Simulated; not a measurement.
The Hofmann framework Zn(pyrazine)[Pt(CN)$_{4}$], C$_{8}$H$_{4}$N$_{6}$PtZn, in space group Pmmm (No. 47; Pearson symbol oP20) at seven volumes, plane-wave PAW PBE+D3(BJ), shape and atoms relaxed at each. One row is withheld.

```tsv
V (Å³/atom)	P (GPa)	gap on the k-mesh (eV)
18.101	3.48	2.52
18.698	2.24	2.66
19.295	1.02	2.80
19.892	0.00	2.94
20.488	-0.80	2.95
21.085	?	?
21.682	-1.63	3.06
```

**Question.** Fit the shown pressures and predict the withheld one.

**Answer.** P = (3/2)B₀(x^(7/2) − x^(5/2))[1 + (3/4)(B′ − 4)(x − 1)] with x = (V₀/V)^(2/3). Least squares on the six rows gives V₀ = 19.925 Å³/atom, B₀ = 26.9 GPa, B′ = 6.82. At V = 21.085, x = 0.9630 and P = -1.25 GPa. The run itself gave -1.31 GPa.

**Question.** Do the same for the gap.

**Answer.** A parabola in y = ln(V/V₀) gives E_g = 2.91 + (2.8)y + (-13)y² eV; at y = 0.0566 that is 3.03 eV. The run gave 2.99 eV.

The cell is a constructed one: a structure type filled with these elements; neither database checked (COD, Materials Project) lists it. Whether it is the stable phase at ambient conditions was not checked. The cell was relaxed with PBE+D3(BJ) under the symmetry of its start; whether a distortion lowers the energy is not shown. No spin polarisation was allowed. Scalar-relativistic: spin–orbit coupling is off unless named, which matters more the heavier the elements.

Potentials: the later of the program's two PAW sets.
